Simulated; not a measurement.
How far is this TaGe₃ from the hull?

Computed with DFT PBE, scalar-relativistic, plane waves, PAW. All cells share a 420 eV cutoff and Γ-centred k meshes spaced at most about 0.3 Å⁻¹ (about 0.25 or finer for metals, 2π included). No spin polarisation.

Formation energies are uncorrected and refer to the elements' standard structures at the same level.

Temperature and zero-point effects are left out. These runs have no spin–orbit coupling, which can matter for Ta.

The competitors are the elements and 3 reference phases of this chemical system (from databases or known types: Ta3Ge, Ta5Ge3, TaGe2), relaxed at the same level; other known phases may be missing.

The candidate was reached from: random cell.

```cif
data_structure
_symmetry_space_group_name_H-M 'P4/mmm'
_symmetry_Int_Tables_number 123
_cell_length_a 2.8160
_cell_length_b 2.8160
_cell_length_c 9.7616
_cell_angle_alpha 90.000
_cell_angle_beta 90.000
_cell_angle_gamma 90.000
_cell_volume 77.41
loop_
_atom_site_label
_atom_site_type_symbol
_atom_site_symmetry_multiplicity
_atom_site_Wyckoff_symbol
_atom_site_fract_x
_atom_site_fract_y
_atom_site_fract_z
_atom_site_occupancy
Ta1 Ta 1 c 0.50000 0.50000 0.00000 1
Ge1 Ge 2 g 0.00000 0.00000 0.21376 1
Ge2 Ge 1 b 0.00000 0.00000 0.50000 1
```

Q: Is it stable, and against what?

A: Not stable. Its formation energy is 0.083 eV/atom. The lowest competing mixture at this composition is this:

```
phase       space group   source  share of atoms  ΔE_f (eV/atom)
   Ge                 -  element          0.2500         -0.0032
TaGe2  P6_222 (No. 180)      COD          0.7500          -0.222
```

The lowest database cell of Ge (-0.0032) lies slightly below the reference, hence the non-zero entry.

The mixture lies at -0.167 eV/atom, and the candidate lies 0.25 eV/atom above it. The candidate matches no cell in the subsets of the Crystallography Open Database and the Materials Project at hand. A phase this far over the hull is unlikely to be made.
